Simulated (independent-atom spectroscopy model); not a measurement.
Simulated without chemical shifts from Dirac-Slater cross sections, dipole angular factors and TPP-2M paths; analyser transmission is flat. The TPP-2M gap parameter is set to 0, which shortens the paths if the solid is an insulator. Listed are full shells bound by more than 14 eV, with kinetic energy above 150 eV and area above 1 % of the strongest (a doublet is listed only if both partners pass the cuts on binding and kinetic energy, and then whole if its stronger partner passes 1 %); Auger lines and the 2s levels of N, O and F are left out, and shallow levels are bands in real solids. Conditions: photon energy 1486.7 eV, 60° between source and analyser; density 2.139 g/cm³.

Question: Every element of the compound shows at least one peak. Which elements are present, and in what ratio?

```csv
binding energy (eV),relative intensity
18.0,12.4
18.3,11.8
34.8,9.6
49.3,5.2
88.6,9.4
200.0,87.8
202.0,44.9
270.0,100.0
294.6,72.4
297.3,37.1
378.6,63.2
1303.0,43.1
```

In this model the signal per atom, relative to the largest, is 0.580 for the peak at 270.0, 0.839 for the peak at 294.6, 1.00 for the peak at 1303.0.

Answer: K₂MgCl₄. Assignments: 18.0 Cl 3s, 18.3 K 3p, 34.8 K 3s, 49.3 Mg 2p, 88.6 Mg 2s, 200.0 Cl 2p3/2, 202.0 Cl 2p1/2, 270.0 Cl 2s, 294.6 K 2p3/2, 297.3 K 2p1/2, 378.6 K 2s, 1303.0 Mg 1s. Intensity over signal per atom gives Cl 100.0/0.580 ≈ 170, K 72.4/0.839 ≈ 86, Mg 43.1/1.00 ≈ 43, in the ratio 4 : 2 : 1.
